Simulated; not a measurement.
BaGaSiH:
Space group P3m1 (No. 156); a = b = 4.210 Å, c = 5.033 Å, α = β = 90.00°, γ = 120.00°

```
atom  site  symmetry       x       y       z
----  ----  --------  ------  ------  ------
Ba      1a       3m.  0.0000  0.0000  0.9988
Ga      1c       3m.  0.6667  0.3333  0.5374
Si      1b       3m.  0.3333  0.6667  0.4570
H       1c       3m.  0.6667  0.3333  0.8805
```

Relaxed with LDA.

Question: Give the optical modes at the zone centre with their infrared activity from DFPT, DFT-LDA with PAW potentials.

Answer: Transverse frequencies, without the LO–TO term; a row sums one degenerate level.

```csv
ω (cm⁻¹),degeneracy,IR ((D/Å)²/amu),activity,symmetry
120,2,0.24,IR,E
134,1,0.70,IR,A1
175,1,4.99,IR,A1
334,2,15.47,IR,E
911,2,84.60,IR,E
1165,1,64.44,IR,A1
```

Question: How high does the top mode go among those that the LO–TO term moves?

Answer: 945 cm⁻¹ for q along x, 945 cm⁻¹ for q along y, 1216 cm⁻¹ for q along z.

The workflow started from a Materials Project entry (that database holds measured and hypothetical structures alike); the Crystallography Open Database files this formula in space group No. 156, but the cells were not matched. Its standing as an ambient phase is unchecked. Symmetry was held in the LDA relaxation; phonons on a q-mesh show no instability. Spin–orbit coupling is left out wherever it is not named.

Potentials: the later of the program's two PAW sets.
